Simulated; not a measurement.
## What DFT gives for NaBF4

```
CELL_PARAMETERS angstrom
3.41498 3.12782 0.00000
3.41498 -3.12782 0.00000
0.00000 0.00000 -6.78480
ATOMIC_POSITIONS crystal
Na 0.65520 0.34480 0.75000
Na 0.34480 0.65520 0.25000
B 0.16080 0.83920 0.75000
B 0.83920 0.16080 0.25000
F 0.29200 0.70800 0.91540
F 0.70800 0.29200 0.41540
F 0.70800 0.29200 0.08460
F 0.29200 0.70800 0.58460
F 0.19560 0.13320 0.75000
F 0.80440 0.86680 0.25000
F 0.13320 0.19560 0.25000
F 0.86680 0.80440 0.75000
```

Method: r2SCAN, no spin polarisation; PAW, plane waves to 500 eV, 6×6×4 Γ-centred mesh, methfessel-paxton occupations (width 0.1946 eV), atoms fixed.

**Forces.** The largest is on F10 (and as large on other atoms): 0.67 eV/Å, components (-0.58, 0.34, 0.00). It makes 175° with the line to a nearest neighbour, B4 at 1.38 Å, pointing away from it.
**Charges.** Bader charges in e: Na +0.93, B +2.53, F -0.86. In the mean B gives up most and F takes most.
**Band edges.** Within 0.7 eV of the edges, the states project mainly on F p (100 %) below the gap and on Na s (74 %) and F s (16 %) above it.
**Stress.** The pressure is 1.5 GPa (compression positive), so with the atoms held at these fractions the cell would first expand.
**Formation energy.** -3.17 eV an atom against the elements' usual phases (free molecules for gases, crystals otherwise, with no correction for O₂ or N₂), so it is bound against them; other compounds may still compete. Relaxing would lower it.
**Electronic structure.** The gap is 8.94 eV, indirect (the least direct gap found is 9.16 eV). A semilocal functional usually gives too small a gap.

Origin: a database entry at a rescaled volume. 

It took 2 min on 1 thread of Intel(R) Xeon(R) Platinum 8488C (Sapphire Rapids), on a shared host, peak memory 0.97 GiB, starting from a saved density. The time holds forces, stress, Bader, DOS, bands, ELF.
